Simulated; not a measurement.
Be$_{2}$C:
```
CELL_PARAMETERS angstrom
      0.00000     2.15303     2.15303
      2.15303     0.00000     2.15303
      2.15303     2.15303     0.00000
ATOMIC_POSITIONS crystal
  Be 0.25000 0.25000 0.25000
  Be 0.75000 0.75000 0.75000
  C  0.00000 0.00000 0.00000
```

Relaxed with HSE06. Special points in fractions of this cell's reciprocal vectors: Γ (0.000, 0.000, 0.000); X (0.500, 0.000, 0.500); U (0.625, 0.250, 0.625); K (0.375, 0.375, 0.750); L (0.500, 0.500, 0.500); W (0.500, 0.250, 0.750).

**Question.** List the band energies nearest the valence-band maximum at these points for the unnamed program at the HSE06 level (PAW).

**Answer.** In eV from the valence-band maximum; about four levels below and three above (degenerate sets whole), none deeper than 8.9 eV; … stands for higher levels left out; points with the same levels are listed once.

| k | below | above |
|---|---|---|
| Γ | 0.00 0.00 0.00 | 5.17 5.17 5.17 |
| X | -7.61 -5.26 -5.26 | 1.92 6.87 … |
| U | -7.60 -7.05 -4.43 | 4.23 9.64 13.29 |
| L | -2.04 -2.04 | 6.07 6.07 8.41 |
| W | -6.89 -6.61 -6.61 | 6.81 9.60 … |

Space group Fm-3m (fluorite or antifluorite type). Symmetry was held in the HSE06 relaxation. The hybrid was solved on a coarse mesh, the path and, where they were found, the r²SCAN edge points; its band edges are the extreme levels among these.

Potentials: the later of the program's two PAW sets.
